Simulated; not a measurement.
CuCl:
```cif
data_ClCu
_chemical_formula_sum 'Cu1 Cl1'
_space_group_name_H-M_alt 'P 1'
_space_group_IT_number 1
_cell_length_a 3.78827
_cell_length_b 3.78827
_cell_length_c 3.78827
_cell_angle_alpha 60.000
_cell_angle_beta 60.000
_cell_angle_gamma 60.000
loop_
_space_group_symop_operation_xyz
  'x, y, z'
loop_
_atom_site_label
_atom_site_type_symbol
_atom_site_fract_x
_atom_site_fract_y
_atom_site_fract_z
_atom_site_occupancy
Cu1 Cu 0.00000 0.00000 0.00000 1
Cl1 Cl 0.75000 0.75000 0.75000 1
```

Relaxed with r²SCAN.

Question: Tabulate the valence density and the electron localisation function along the shortest Cu–Cl contact (2.32 Å), r²SCAN (plane waves, PAW).

Answer: 

| distance from Cu (Å) | density (e/Å³) | ELF |
|---|---|---|
| 0.23 | 45.26 | 0.62 |
| 0.35 | 23.28 | 0.38 |
| 0.46 | 10.27 | 0.22 |
| 0.58 | 4.30 | 0.15 |
| 0.70 | 1.89 | 0.13 |
| 0.81 | 0.90 | 0.12 |
| 0.93 | 0.51 | 0.11 |
| 1.04 | 0.43 | 0.15 |
| 1.16 | 0.47 | 0.34 |
| 1.28 | 0.60 | 0.65 |
| 1.39 | 0.83 | 0.82 |
| 1.51 | 1.14 | 0.87 |
| 1.62 | 1.50 | 0.88 |
| 1.74 | 1.76 | 0.84 |
| 1.86 | 1.76 | 0.75 |
| 1.97 | 1.45 | 0.57 |
| 2.09 | 0.95 | 0.34 |

The density is the valence pseudo-density with augmentation charge, so density and ELF within about 1 Å of a nucleus are not all-electron values.

Space group F-43m (zinc blende). Symmetry was held in the r²SCAN relaxation; phonons on a q-mesh show no instability. The run is not spin-polarised.

Potentials: the earlier of the program's two PAW sets.
